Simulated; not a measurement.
ZrN (rock salt)

```
ZrN
1.0
    0.00000     2.29309     2.29309
    2.29309     0.00000     2.29309
    2.29309     2.29309     0.00000
N Zr
1 1
Direct
  0.00000   0.00000   0.00000
  0.50000   0.50000   0.50000
```

The slice is a {100} plane (indices of the conventional cell) through the point (0.000, 0.000, 0.000) (fractional), spanned by u = [100] and v = [0 1 -1] in vectors of this cell: u (3.24 Å) and v (3.24 Å, at 90° to u). It covers one period; positions are fractions (u, v).

Calculation: r2SCAN (plane waves to 500 eV, PAW, scalar-relativistic). k mesh 17×17×17. Inside the PAW spheres the values are not all-electron values, and peaks at nuclei hang on which shells count as valence. ZrN is run without spin polarisation. ZrN was relaxed with its symmetry unable to fall.

Three fields on this plane, each scaled to ten steps between its own extremes (0 low, 9 high; the total valence density on a logarithmic scale, the potential cut 8 eV below its top; x marks points blanked near nuclei; v = 0 in the bottom row):

Map A
```
|xxxxxxxxx74210001247xxxxxxxx|
|xxxxxxxxx74311011347xxxxxxxx|
|xxxxxxxxx65322222356xxxxxxxx|
|xxxxxxxx8655444445568xxxxxxx|
|xxxxxxxx8777888887778xxxxxxx|
|xxxxxxx8889xxxxxxx9888xxxxxx|
|xxxxxx889xxxxxxxxxxx988xxxxx|
|xxxx8889xxxxxxxxxxxxx9888xxx|
|7776678xxxxxxxxxxxxxxx876677|
|4445579xxxxxxxxxxxxxxx975544|
|223357xxxxxxxxxxxxxxxxx75332|
|111248xxxxxxxxxxxxxxxxx84211|
|001248xxxxxxxxxxxxxxxxx84210|
|000248xxxxxxxxxxxxxxxxx84200|
|001248xxxxxxxxxxxxxxxxx84210|
|111248xxxxxxxxxxxxxxxxx84211|
|223357xxxxxxxxxxxxxxxxx75332|
|4445579xxxxxxxxxxxxxxx975544|
|7776678xxxxxxxxxxxxxxx876677|
|xxxx8889xxxxxxxxxxxxx9888xxx|
|xxxxxx889xxxxxxxxxxx988xxxxx|
|xxxxxxx8889xxxxxxx9888xxxxxx|
|xxxxxxxx8777888887778xxxxxxx|
|xxxxxxxx8655444445568xxxxxxx|
|xxxxxxxxx65322222356xxxxxxxx|
|xxxxxxxxx74311011347xxxxxxxx|
|xxxxxxxxx74210001247xxxxxxxx|
|xxxxxxxxx74210001247xxxxxxxx|
```

Map B
```
|xxxxxxxxx96310001369xxxxxxxx|
|xxxxxxxxx74200000247xxxxxxxx|
|xxxxxxxxx52000000025xxxxxxxx|
|xxxxxxxx5200000000025xxxxxxx|
|xxxxxxxx2101123211012xxxxxxx|
|xxxxxxx2112xxxxxxx2112xxxxxx|
|xxxxxx211xxxxxxxxxxx112xxxxx|
|xxxx5211xxxxxxxxxxxxx1125xxx|
|9975211xxxxxxxxxxxxxxx112579|
|6642002xxxxxxxxxxxxxxx200246|
|332001xxxxxxxxxxxxxxxxx10023|
|110002xxxxxxxxxxxxxxxxx20001|
|100002xxxxxxxxxxxxxxxxx20000|
|000003xxxxxxxxxxxxxxxxx30000|
|100002xxxxxxxxxxxxxxxxx20000|
|110002xxxxxxxxxxxxxxxxx20001|
|332001xxxxxxxxxxxxxxxxx10023|
|6642002xxxxxxxxxxxxxxx200246|
|9975211xxxxxxxxxxxxxxx112579|
|xxxx5211xxxxxxxxxxxxx1125xxx|
|xxxxxx211xxxxxxxxxxx112xxxxx|
|xxxxxxx2112xxxxxxx2112xxxxxx|
|xxxxxxxx2101123211012xxxxxxx|
|xxxxxxxx5200000000025xxxxxxx|
|xxxxxxxxx52000000025xxxxxxxx|
|xxxxxxxxx74200000247xxxxxxxx|
|xxxxxxxxx96310001369xxxxxxxx|
|xxxxxxxxx96311011369xxxxxxxx|
```

Map C
```
|xxxxxxxxx99988888999xxxxxxxx|
|xxxxxxxxx98877777889xxxxxxxx|
|xxxxxxxxx77655455677xxxxxxxx|
|xxxxxxxx6543211123456xxxxxxx|
|xxxxxxxx4310000000134xxxxxxx|
|xxxxxxx4200xxxxxxx0024xxxxxx|
|xxxxxx410xxxxxxxxxxx014xxxxx|
|xxxx6420xxxxxxxxxxxxx0246xxx|
|9997630xxxxxxxxxxxxxxx036799|
|9987410xxxxxxxxxxxxxxx014789|
|998630xxxxxxxxxxxxxxxxx03689|
|987520xxxxxxxxxxxxxxxxx02578|
|887510xxxxxxxxxxxxxxxxx01578|
|887410xxxxxxxxxxxxxxxxx01478|
|887510xxxxxxxxxxxxxxxxx01578|
|987520xxxxxxxxxxxxxxxxx02578|
|998630xxxxxxxxxxxxxxxxx03689|
|9987410xxxxxxxxxxxxxxx014789|
|9997630xxxxxxxxxxxxxxx036799|
|xxxx6420xxxxxxxxxxxxx0246xxx|
|xxxxxx410xxxxxxxxxxx014xxxxx|
|xxxxxxx4200xxxxxxx0024xxxxxx|
|xxxxxxxx4310000000134xxxxxxx|
|xxxxxxxx6543211123456xxxxxxx|
|xxxxxxxxx77655455677xxxxxxxx|
|xxxxxxxxx98877777889xxxxxxxx|
|xxxxxxxxx99988888999xxxxxxxx|
|xxxxxxxxx99998889999xxxxxxxx|
```

Problem. Assign the maps to these fields: electron localisation function (ELF); valence electron density; electrostatic potential energy of an electron, from the cell's mean.

Solution. A is the valence electron density; B is the electron localisation function (ELF); C is the electrostatic potential energy of an electron, from the cell's mean.
